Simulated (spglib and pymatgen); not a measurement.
```cif
data_C2K2Pt
_chemical_formula_sum 'K2 Pt1 C2'
_space_group_name_H-M_alt 'P-3m1'
_space_group_IT_number 164
_space_group_name_Hall '-P 3 2"'
_cell_length_a 5.13834
_cell_length_b 5.13834
_cell_length_c 5.19454
_cell_angle_alpha 90.000
_cell_angle_beta 90.000
_cell_angle_gamma 120.000
loop_
_atom_site_label
_atom_site_type_symbol
_atom_site_symmetry_multiplicity
_atom_site_Wyckoff_symbol
_atom_site_fract_x
_atom_site_fract_y
_atom_site_fract_z
_atom_site_occupancy
K1 K 2 d 0.66667 0.33333 0.22176 1
Pt1 Pt 1 b 0.00000 0.00000 0.50000 1
C1 C 2 c 0.00000 0.00000 0.12211 1
```

Decompose the zone-centre vibrations into irreducible representations and say which are IR or Raman active.

Point group -3m, 5 atoms in the primitive cell, 15 modes. Γ = 2A1g + 2Eg + 3A2u + 3Eu. Acoustic: A2u + Eu. IR active: 2A2u + 2Eu. Raman active: 2A1g + 2Eg. Silent: none. (Labels as in phonopy's character tables, standard setting.)

Can this crystal be polar, piezoelectric or chiral, and how many independent tensor components has it?


- Point group = -3m
- Centre of inversion = yes
- Chiral (Sohncke) group = no
- Spontaneous polarisation = forbidden
- Dielectric tensor = 2 independent; non-zero ε11, ε22, ε33
- Piezoelectric tensor = all zero
- Elastic tensor = 6 independent; non-zero C11, C12, C13, C14, C22, C23, C24, C33, C44, C55, C56, C66

(Cartesian frame: a along x, b in the xy plane; Voigt indices.)

Coordinates from mp-976876 of the Materials Project (computed, not measured). Analysis: spglib and pymatgen, 0.01 Å.
